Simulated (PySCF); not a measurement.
# CClF (SMILES F[C]Cl): properties at several levels of theory

**Molecular properties.** Dipole moment: 0.90 D (PBE/def2-TZVPD, PySCF) [1]. Dipole moment: 0.73 D (PBE0/def2-TZVPD, PySCF) [2]. Dipole moment: 0.82 D (PBE0/def2-TZVPD, PySCF) [1]. Dipole moment: 0.78 D (r2SCAN/def2-TZVPD, PySCF) [2]. Highest occupied level: -6.69 eV (PBE/def2-TZVPD, PySCF) [1]. Highest occupied level: -8.24 eV (PBE0/def2-TZVPD, PySCF) [2]. Highest occupied level: -8.16 eV (PBE0/def2-TZVPD, PySCF) [1]. Highest occupied level: -7.10 eV (r2SCAN/def2-TZVPD, PySCF) [2]. Mean static polarisability: 31.6 bohr³ (PBE/def2-TZVPD, PySCF) [1]. Mean static polarisability: 30.3 bohr³ (PBE0/def2-TZVPD, PySCF) [2]. Mean static polarisability: 30.0 bohr³ (PBE0/def2-TZVPD, PySCF) [1]. Mean static polarisability: 30.6 bohr³ (r2SCAN/def2-TZVPD, PySCF) [2]. Orbital gap: 2.58 eV (PBE/def2-TZVPD, PySCF) [1]. Orbital gap: 5.16 eV (PBE0/def2-TZVPD, PySCF) [1]. Orbital gap: 5.18 eV (PBE0/def2-TZVPD, PySCF) [2]. Orbital gap: 3.12 eV (r2SCAN/def2-TZVPD, PySCF) [2].

[1] gas phase, geometry ωB97X-D3(BJ)/def2-TZVP. [2] gas phase, geometry r2SCAN-D4/def2-TZVP.

Levels differ between rows, so values are not all on one footing.
